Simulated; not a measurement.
Question: Each is relaxed and computed with PBEsol in a plane-wave PAW code. Which alone has a direct gap?
(A) HfO2, Pbca (Hf on 8c, O on 8c, O on 8c)
(B) ZrO2, P4_2/nmc (Zr on 2a, O on 4d)
(C) TiO2, Pbca (Ti on 8c, O on 8c, O on 8c)
(D) BaTiO3, Amm2 (Ba on 2a, Ti on 2b, O on 4e, O on 2a)

Answer: C, TiO2, Pbca (Ti on 8c, O on 8c, O on 8c). TiO2: gap 2.35 eV (direct); HfO2: gap 4.23 eV (indirect); BaTiO3: gap 2.15 eV (indirect); ZrO2: gap 4.00 eV (indirect). Not the usual ambient phase: HfO2, Pbca (Hf on 8c, O on 8c, O on 8c); BaTiO3, Amm2 (Ba on 2a, Ti on 2b, O on 4e, O on 2a); ZrO2, P4_2/nmc (Zr on 2a, O on 4d). All cells were relaxed under the symmetry of their starts (and spin orders); stability against distortions was not tested throughout. Rows with no word on spin ran without spin polarisation. Spin–orbit coupling is left out wherever it is not named.

Potentials: the earlier of the program's two PAW sets. The files were generated under PBE; for other functionals the program regenerates the frozen cores, and for LDA and PBEsol the local potential too.
